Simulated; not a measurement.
## ⁴¹K NMR of the central transition in KClO₂

Cell: a measured structure from the Crystallography Open Database (COD), its atoms then relaxed with PBE in this cell.

Space group Cmcm (No. 63); a = 6.1446, b = 6.3798, c = 7.3755 Å.

| site | Wyckoff | site symmetry | x | y | z |
| --- | --- | --- | --- | --- | --- |
| K | 4a | 2/m.. | 0.0000 | 0.0000 | 0.0000 |
| Cl | 4c | m2m | 0.5000 | 0.9676 | 0.2500 |
| O | 8g | ..m | 0.2900 | 0.8225 | 0.2500 |

One atom of each set is listed; the run and its k-mesh use a cell of 8 atoms with edges of 4.43, 4.43, 7.38 Å.

Computed with an electronic-structure code: DFT, PBE, plane waves and PAW, scalar-relativistic, 420 eV cutoff, Γ-centred 8×8×5 k-points, Fermi–Dirac smearing 0.05 eV.

⁴¹K has I = 3/2 and Q = 73.40 mb (Pyykkö 2018); at 35.2 T its Larmor frequency is ν₀ = 38.4 MHz. Only the quadrupole interaction is simulated: positions count from each site's isotropic chemical shift, and J coupling is left out, as are shift anisotropy and dipolar coupling, which fast spinning averages.

(1) Simulate the second-order pattern (fast magic-angle spinning, Gaussian broadening 0.3 kHz) of site K (8 O at 2.80–3.05 Å).

Answers

(1) The calculation gives C_Q = 1.79 MHz and η = 0.52, so ν_Q = 0.894 MHz and the centre of gravity lies at -59.0 ppm (-2.27 kHz).

```csv
offset (kHz),height
-5.674,0
-5.422,5
-5.170,9
-4.918,10
-4.666,10
-4.415,16
-4.163,29
-3.911,34
-3.659,38
-3.407,44
-3.155,67
-2.903,100
-2.651,85
-2.399,76
-2.147,78
-1.895,90
-1.643,95
-1.391,73
-1.139,61
-0.887,54
-0.635,49
-0.383,42
-0.132,17
0.120,1
```

Timing: the run behind this (8 atoms in its input) took 1.9 min of wall time on one thread of Arm Neoverse N1, with a peak memory of 0.55 GiB. The command was `dft run input.yaml --threads 1 --pin off --max-ram 3072MiB --backend cpu --events-out ev --progress --plain --runs-dir out`. The host was shared, and the program was a development build.
